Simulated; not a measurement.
**AcSe in the CsCl-type structure**

Computed with an electronic-structure code (plane waves, PAW, 600 eV cutoff): PBE, scalar-relativistic, no spin polarisation, Γ-centred 10×10×10 mesh, 0.05 eV Gaussian smearing; PAW files: the program's generated set soft_2.

```
Ac Se
1.0
     3.84738    0.00000    0.00000
     0.00000    3.84738    0.00000
     0.00000    0.00000    3.84738
Ac Se
1 1
Direct
  0.00000 0.00000 0.00000
  0.50000 0.50000 0.50000
```

The start was a prototype's sites filled with these elements, not a measured cell.

The cell has space group Pm-3m (read at 0.01 Å). In it the stress is 0.00, 0.00, 0.00, 0.00, 0.00, 0.00 GPa and the largest force component 0.000 eV/Å. Each change below starts from this cell, without further relaxation. Stress is in GPa, positive in compression, in the order xx, yy, zz, yz, xz, xy; energies are counted from the cell above and are free energies with the smearing's entropy, which match forces and stress in a metal.

Problem. What happens when atom 1 (Ac) is moved by 0.02 Å along z?

Solution. The energy changes by 0.6 meV per cell, and the force on it along the shift is -0.055 eV/Å (−F/u = 2.75 eV/Å²). Stress: 0.01, 0.01, 0.00, 0.00, 0.00, 0.00.
```tsv
atom	Fx (eV/Å)	Fy	Fz
Ac1	0.000	0.000	-0.055
Se2	0.000	0.000	0.055
```

Problem. What happens when atom 2 (Se) is moved by 0.08 Å along x?

Solution. The energy changes by 8.8 meV per cell, and the force on it along the shift is -0.220 eV/Å (−F/u = 2.75 eV/Å²). Stress: 0.05, 0.15, 0.15, 0.00, 0.00, 0.00.
| atom | Fx (eV/Å) | Fy | Fz |
| --- | --- | --- | --- |
| Ac1 | 0.220 | 0.000 | 0.000 |
| Se2 | -0.220 | 0.000 | 0.000 |
In a harmonic crystal the energy would rise by −½F·u = ½ × 2.75 × 0.08² eV = 8.8 meV, which matches.

Problem. What stress follows from an engineering strain of -1 % in xx, atoms carried along?

Solution. 1.09, 0.41, 0.41, 0.00, 0.00, 0.00 GPa; the energy changes by 1.9 meV per cell.
The change of the stress over the strain gives a clamped-atom stiffness of about 109 GPa for this component, a secant value that lies under the elastic constant in tension and over it in compression, by several per cent for each per cent of strain.
In a harmonic crystal the energy would rise by V(½Cε² − σ₀ε), with σ₀ the stress of the unstrained cell, = 1.9 meV, which matches.

Problem. What stress follows from an engineering strain of 2 % in xx, atoms carried along?

Solution. -1.91, -0.78, -0.78, 0.00, 0.00, 0.00 GPa; the energy changes by 7.0 meV per cell.
The change of the stress over the strain gives a clamped-atom stiffness of about 96 GPa for this component, a secant value that lies under the elastic constant in tension and over it in compression, by several per cent for each per cent of strain.
In a harmonic crystal the energy would rise by V(½Cε² − σ₀ε), with σ₀ the stress of the unstrained cell, = 6.8 meV, which matches.

Problem. All atoms and the cell are disturbed at random:
```xyz
2
Lattice="3.8469 -0.0251 0.0342 -0.0251 3.8192 0.0003 0.0342 0.0003 3.8902" Properties=species:S:1:pos:R:3 pbc="T T T"
Ac   -0.0007   -0.0033   -0.0583
Se    1.9288    1.9005    2.0207
```
Give the energy change, the stress and the forces.

Solution. 23.0 meV per cell; stress 0.20, 0.67, -0.65, -0.03, -0.44, 0.36 GPa.
| atom | Fx (eV/Å) | Fy | Fz |
| --- | --- | --- | --- |
| Ac1 | -0.031 | 0.017 | 0.321 |
| Se2 | 0.031 | -0.017 | -0.321 |

Problem. All atoms and the cell are disturbed at random:
```xyz
2
Lattice="3.8687 -0.0025 0.0228 -0.0025 3.9050 0.0015 0.0228 0.0015 3.8660" Properties=species:S:1:pos:R:3 pbc="T T T"
Ac    0.0250    0.0098   -0.0039
Se    1.9195    1.9422    1.9490
```
Give the energy change, the stress and the forces.

Solution. 11.7 meV per cell; stress -1.28, -1.77, -1.20, -0.03, -0.29, 0.07 GPa.
```tsv
atom	Fx (eV/Å)	Fy	Fz
Ac1	-0.121	-0.049	0.029
Se2	0.121	0.049	-0.029
```

These numbers lack spin–orbit coupling. The cell is a metal with an odd number of electrons, and spin polarisation wasn't tried.

Run times: 7 timed runs behind this (PBE single point; inputs of 2 atoms) needed 19 s to 2 min of wall time each (median 33 s), on 2 threads (processor not recorded). Launch command: `dft run input.yaml --threads 2 --pin off --max-ram 2662MiB --backend cpu --events-out ev --progress --plain --runs-dir out`. The program was a development build.
